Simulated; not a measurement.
InAgSe$_{2}$ (chalcopyrite, I-42d) at seven volumes, plane-wave PAW PBEsol, shape and atoms relaxed at each. One row is withheld.

```csv
V (Å³/atom),P (GPa)
24.829,6.45
25.648,3.90
26.466,1.77
27.285,0.00
28.103,?
28.922,-2.72
29.740,-3.75
```

**Question.** Fit the shown pressures and predict the withheld one.

**Answer.** Third-order Birch–Murnaghan: P = (3/2)B₀(x^(7/2) − x^(5/2))[1 + (3/4)(B′ − 4)(x − 1)] with x = (V₀/V)^(2/3). Least squares on the six rows gives V₀ = 27.284 Å³/atom, B₀ = 53.98 GPa, B′ = 5.02. At V = 28.103, x = 0.9805 and P = -1.48 GPa. The run itself gave -1.49 GPa.

The cell was relaxed with PBEsol under the symmetry of its start. No spin polarisation was allowed.

Potentials: the later of the program's two PAW sets.
